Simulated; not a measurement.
Here is the system:

RbGdS2:
```cif
data_GdRbS2
_chemical_formula_sum 'Gd1 S2 Rb1'
_space_group_name_H-M_alt 'P 1'
_space_group_IT_number 1
_cell_length_a 8.01703
_cell_length_b 8.01703
_cell_length_c 8.01703
_cell_angle_alpha 29.734
_cell_angle_beta 29.734
_cell_angle_gamma 29.734
loop_
_space_group_symop_operation_xyz
  'x, y, z'
loop_
_atom_site_label
_atom_site_type_symbol
_atom_site_fract_x
_atom_site_fract_y
_atom_site_fract_z
_atom_site_occupancy
Gd1 Gd 0.50000 0.50000 0.50000 1
S1 S 0.23129 0.23129 0.23129 1
S2 S 0.76871 0.76871 0.76871 1
Rb1 Rb 0.00000 0.00000 0.00000 1
```
Starting moments (μB, in the order of the atoms Gd S S Rb): 7.1 0.0 0.0 0.0.

This is the r²SCAN-relaxed structure.

All from r²SCAN (plane waves, PAW), unless another level is named. Estimate the band gap.

2.39 eV (indirect).

Predict the weight of the valence-edge state by species (Voronoi cells).

S 91 %, Gd 7 %.

Predict the conduction-band minimum.

at F (3 equivalent valleys).

Space group R-3m. The workflow started from an entry of the Crystallography Open Database (COD, 293 K). Whether it is the stable phase at ambient conditions was not checked. Symmetry was held in the r²SCAN relaxation; its stability against distortions is not shown here. Magnetic state: ferromagnetic, the only order run, not a proven ground state. The cell computed holds one magnetic atom, so no antiferromagnetic order was within reach. The 4f shell of Gd is half filled (7 μB per cell), with one electron in each orbital, so this spin state leaves no choice of 4f orbital occupation. No Hubbard U is applied. Scalar-relativistic: spin–orbit coupling is off unless named, which matters more the heavier the elements.

Potentials: the later of the program's two PAW sets.
